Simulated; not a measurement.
MgSe (rock salt, space group No. 225), PBE (plane waves, PAW). The conduction-band minimum lies at X, with 3 equivalent valleys. Second derivatives d²E/dk² of the lowest band at one valley (eV·Å²), along Cartesian directions:

```csv
direction,d²E/dk²
[100],15.88
[010],32.31
[001],32.31
[110],24.09
[101],24.09
[011],32.27
```

Find the principal effective masses, the density-of-states mass and the conductivity mass.

Off-diagonal terms follow from H_xy = H[110] − (H_xx + H_yy)/2, and m*/mₑ = 7.620 eV·Å² over each eigenvalue: 0.24, 0.24, 0.48. One valley's DOS mass (m₁m₂m₃)^(1/3) = 0.30, conductivity mass 3/(Σ 1/mᵢ) = 0.28 mₑ.

What effective density of states Nc follows at 300 K for parabolic valleys?

Nc = 2.509e19 × 3 × (0.30)^(3/2) ≈ 1.2e19 cm⁻³.

Space group Fm-3m (rock salt). The PBE relaxation kept the symmetry of its start. The volume moved by -28 % from the start of the relaxation. Spin–orbit coupling is left out wherever it is not named.

Potentials: the later of the program's two PAW sets.

Edges and masses are those of Kohn–Sham bands, whose gap is no quasiparticle gap.
